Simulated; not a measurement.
Given:

K2FeCoC6N6:
```xyz
16
Lattice="0.0000 5.0361 5.0361 5.0361 0.0000 5.0361 5.0361 5.0361 0.0000" Properties=species:S:1:pos:R:3 pbc="T T T"
K      7.5542     7.5542     7.5542
K      2.5181     2.5181     2.5181
Fe     0.0000     0.0000     0.0000
Co     5.0361     5.0361     5.0361
C      5.0361     8.1892     5.0361
C      5.0361     1.8831     5.0361
C      1.8831     5.0361     5.0361
C      8.1892     5.0361     5.0361
C      5.0361     5.0361     8.1892
C      5.0361     5.0361     1.8831
N      7.0120     5.0361     5.0361
N      3.0603     5.0361     5.0361
N      5.0361     7.0120     5.0361
N      5.0361     3.0603     5.0361
N      5.0361     5.0361     7.0120
N      5.0361     5.0361     3.0603
```
The run is spin-polarised.

This is the PBE-relaxed structure.

**Question.** All from PBE (plane waves, PAW), unless another level is named. Predict the magnetic order.

**Answer.** ferromagnetic.

Space group Fm-3m. The first step of the workflow began from a Materials Project structure, measured or hypothetical; the Crystallography Open Database files this formula in space group No. 225, but the cells were not matched. Its standing as an ambient phase is unchecked. Symmetry was held in the PBE relaxation; whether a distortion lowers the energy is not shown. Spin order of the final state: ferromagnetic, not a proven ground state. The 2 collinear starts compared on coarse meshes both ended in the same state, with low-spin Co and 1 μB per cell; no high-spin state was compared. The cell holds one Co atom, so antiparallel order between Co atoms was not tried. No Hubbard U is applied.

Potentials: the later of the program's two PAW sets.
